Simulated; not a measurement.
Is this BP₂ stable against decomposition?

Level of theory: DFT PBE, scalar-relativistic, plane waves, PAW. All cells share a 420 eV cutoff and Γ-centred k meshes spaced at most about 0.3 Å⁻¹ (about 0.25 or finer for metals, 2π included). No spin polarisation.

Energies over the elements count from the elements' standard structures at the same level, with no fitted energy shifts. The references include black phosphorus.

Temperature and zero-point effects are left out. In BP2 p-3m1 an odd number of electrons in the primitive cell allows no gap without spin; a larger cell or a magnetic state could open one. The reference form of P is held partly by dispersion forces, which this level lacks.

The competitors are the elements and 2 reference phases of this chemical system (from databases or known types: B6P, BP), relaxed at the same level; other known phases may be missing.

The candidate was reached from: CoS2 type, changed on relaxing. The sheet is periodic along a and b; c holds vacuum.

```yaml
crystal:
  periodic: [true, true, false]
  lattice:
    - [2.97564, 0.00000, 0.00000]
    - [-1.48782, 2.57698, 0.00000]
    - [0.00000, 0.00000, 29.05353]
  atoms:
    - { symbol: B, position: [0.00000, 0.00000, 0.27572] }
    - { symbol: P, position: [0.66667, 0.33333, 0.31628] }
    - { symbol: P, position: [0.33333, 0.66667, 0.23516] }
```

The lowest competing mixture at this composition:

```
phase      space group             source  share of atoms  ΔE_f (eV/atom)
    P                -            element          0.3333         -0.0005
   BP  F-43m (No. 216)  Materials Project          0.6667          -0.429
```

The lowest database cell of P (-0.0005) lies slightly below the reference, hence the non-zero entry.

**Question.** What are the hull's energy here, the candidate's formation energy and its margin?

**Answer.** The hull lies at -0.286 eV/atom, the weighted sum of the last column. The candidate has 0.661 eV/atom, which is 0.95 eV/atom above it. The rivals are bulk phases, so the margin includes the cost of making a free sheet.
